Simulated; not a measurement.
SrO:
```
CELL_PARAMETERS angstrom
      0.00000     2.57673     2.57673
      2.57673     0.00000     2.57673
      2.57673     2.57673     0.00000
ATOMIC_POSITIONS crystal
  Sr 0.00000 0.00000 0.00000
  O  0.50000 0.50000 0.50000
```

Relaxed with plane-wave PAW HSE06. Indices refer to the conventional cell of Fm-3m, a = b = c = 5.1535 Å, α = β = γ = 90.00°.

Simulate the powder diffraction pattern (Fe Kα, λ = 1.93735 Å; lines above 1 %) up to 2θ = 90°.

Simulated powder pattern, Fe Kα, λ = 1.93735 Å (kinematic, ideal powder, no thermal factors, no anomalous dispersion; the 30 strongest lines at most, above 1 %, up to 2θ = 90°):

```
2θ (°)  d (Å)  I/Imax (%)    hkl
------  -----  ----------  -----
38.00   2.975          92  (111)
44.16   2.577         100  (200)
64.23   1.822          65  (220)
77.13   1.554          42  (311)
81.25   1.488          23  (222)
```

The HSE06 relaxation kept the symmetry of its start.

Potentials: the later of the program's two PAW sets.
